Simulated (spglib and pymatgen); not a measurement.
## CaSi2: a form to analyse

```
CaSi2
1.0
    1.91913     1.10801     5.27851
   -1.91913     1.10801     5.27851
    0.00000    -2.21602     5.27851
Ca Si
1 2
Cartesian
  1.91913   1.10801   5.27851
  0.00000   0.00000  12.71842
  0.00000   0.00000   3.11712
```

Problem. Find the space group, the conventional cell and the occupied Wyckoff positions.

Solution. Trigonal, point group -3m, Pearson symbol hR3; the primitive cell holds 3 atoms. Sites, in one of the equivalent choices of origin:

Space group R-3m, hexagonal axes (No. 166); a = b = 3.838 Å, c = 15.836 Å, α = β = 90.00°, γ = 120.00°

```csv
atom,site,symmetry,x,y,z
Ca,3a,-3m,0.0000,0.0000,0.0000
Si,6c,3m,0.0000,0.0000,0.1968
```

Coordinates from mp-2700 of the Materials Project (computed, not measured). Worked out with spglib and pymatgen to 0.01 Å.
